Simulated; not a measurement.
Simulated powder pattern, Mo Kα, λ = 0.71073 Å (kinematic, ideal powder, no thermal factors, no anomalous dispersion; the 30 strongest lines at most, above 1 %, up to 2θ = 45°):

| 2θ (°) | d (Å) | I/Imax (%) |
|---|---|---|
| 10.48 | 3.891 | 3.7 |
| 14.84 | 2.752 | 100 |
| 18.20 | 2.247 | 22 |
| 21.05 | 1.946 | 45 |
| 23.57 | 1.740 | 3.3 |
| 25.85 | 1.589 | 43 |
| 29.94 | 1.376 | 28 |
| 31.80 | 1.297 | 2.2 |
| 33.57 | 1.231 | 19 |
| 35.26 | 1.173 | 7.4 |
| 36.88 | 1.123 | 8.8 |
| 38.45 | 1.079 | 1.1 |
| 39.96 | 1.040 | 22 |
| 42.85 | 0.973 | 3.8 |
| 44.24 | 0.944 | 1.6 |

The pattern belongs to a structure relaxed with DFT-PBEsol with PAW potentials.

**Question.** Which compound is it?
A. SrTiO3, cubic perovskite
B. TiC2, P-3m1 (Ti on 1a, C on 2d)
C. AlZnInO4, R3m (Pearson symbol hR7)
D. Ti3AlC, anti-perovskite

**Answer.** A, SrTiO3, cubic perovskite

**Question.** Give the lattice parameters.

**Answer.** a = 3.891 Å.

Space group Pm-3m (cubic perovskite). Symmetry was held in the PBEsol relaxation. At this level the phase is dynamically unstable (imaginary phonons). The run is not spin-polarised.

Potentials: the earlier of the program's two PAW sets. The files were generated under PBE; for other functionals the program regenerates the frozen cores, and for LDA and PBEsol the local potential too.
